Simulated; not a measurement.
```yaml
crystal:
  lattice:
    - [2.1511891976, -5.6845943808, 0.0]
    - [2.1511891976, 5.6845943808, 0.0]
    - [0.0, 0.0, 4.2393928004]
  atoms:
    - { symbol: Cm, position: [0.85475, 0.14525, 0.25], spin: 7.0 }
    - { symbol: Cm, position: [0.14525, 0.85475, 0.75], spin: 7.0 }
    - { symbol: Ga, position: [0.564, 0.436, 0.25] }
    - { symbol: Ga, position: [0.436, 0.564, 0.75] }
basis:
  ecutwfc: 420
  ecutrho_ratio: 4
kpoints:
  mp_grid: { grid: [6, 6, 4] }
hamiltonian:
  xc: lda
scf:
  occupations: { method: gaussian, width: 0.05 }
output:
  forces: true
  stress: true
  eigenvalues: true
  populations: true
magnetization:
  spin_polarized: true
```

What does this input ask for?

It asks for a single-point calculation of CmGa with LDA (scalar-relativistic), a cutoff of 420 eV (density cutoff 4 times that), a Γ-centred 6×6×4 mesh and Gaussian smearing of 0.05 eV, with collinear spin, starting moments 7.00, 7.00, 0.00, 0.00 μB on the atoms in order. Forces, stress and eigenvalues are wanted, and also Löwdin populations.

How large is the problem?

62 valence electrons, 2043 plane waves at Γ, 8 symmetry operations and 39 irreducible k-points; it took 12 SCF iterations in all.

It took roughly 60 core-seconds on a shared host.

This is a trial structure made by placing the elements on a prototype's sites, so it needn't be the stable form.
